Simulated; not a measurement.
NbN$_{4}$Si$_{2}$:
```xyz
7
Lattice="2.9457 0.0000 0.0000 -1.4729 2.5511 0.0000 0.0000 0.0000 40.0000" Properties=species:S:1:pos:R:3 pbc="T T F"
N      0.0000     1.7007    16.5239
Si     1.4729     0.8504    17.0048
N      1.4729     0.8504    18.7407
Nb     0.0000     0.0000    20.0000
N      1.4729     0.8504    21.2593
Si     1.4729     0.8504    22.9952
N      0.0000     1.7007    23.4761
```
The run is spin-polarised; directions of the spins, atom by atom: 0 0 0 ↑ 0 0 0.
Free-standing layer in the xy plane with vacuum along z and no interaction between images.

Relaxed with r²SCAN+D4.

All from r²SCAN+D4 (plane waves, PAW), unless another level is named. Give the electronic character.

metallic.

What about the work function?

5.35 eV.

Space group P-6m2 (MA2Z4 (prismatic core, outer Z over the empty site)-type). The layer was typed in or built on a layer type; whether it exists free-standing was not checked. The r²SCAN+D4 relaxation kept the symmetry of its start; whether a distortion lowers the energy is not shown. The final state is ferromagnetic, the only order run, not a proven ground state. The cell computed holds one magnetic atom, so no antiferromagnetic order was within reach. Other orbital occupations within this spin state were not tried. No Hubbard U is applied.

Potentials: the later of the program's two PAW sets.
